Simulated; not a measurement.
Ag:
```
Ag
1.0
    2.74680     0.00000     0.00000
   -1.37340     2.37880     0.00000
    0.00000     0.00000    26.00000
Ag
1
Direct
  0.00000   0.00000   0.50000
```
Free-standing layer in the xy plane with vacuum along z and no interaction between images.

Relaxed with r²SCAN+D4. Special points in fractions of this cell's reciprocal vectors: Γ (0.000, 0.000, 0.000); M (0.500, 0.000, 0.000); K (0.333, 0.333, 0.000).

**Question.** List the band energies nearest the Fermi level at these points for DFT-r²SCAN+D4 with spin–orbit coupling with PAW potentials.

**Answer.** In eV from the Fermi level; about four levels below and three above (degenerate sets whole), none deeper than 8.9 eV; … stands for higher levels left out; points with the same levels are listed once.

```
k                    below                above
-  -----------------------  -------------------
Γ  -2.85 -2.85 -2.67 -2.67  1.17 1.17 4.73 4.73
M  -3.00 -3.00 -2.04 -2.04          2.45 2.45 …
K  -3.96 -3.96 -3.13 -3.13                    …
```

Space group P6/mmm (flat triangular-type). The layer was typed in or built on a layer type; whether it exists free-standing was not checked. It is flat by the symmetry kept. The cell was relaxed with r²SCAN+D4 under the symmetry of its start; whether a distortion lowers the energy is not shown. The run is not spin-polarised. The pairwise dispersion correction was not fitted to metals.

Potentials: the later of the program's two PAW sets.
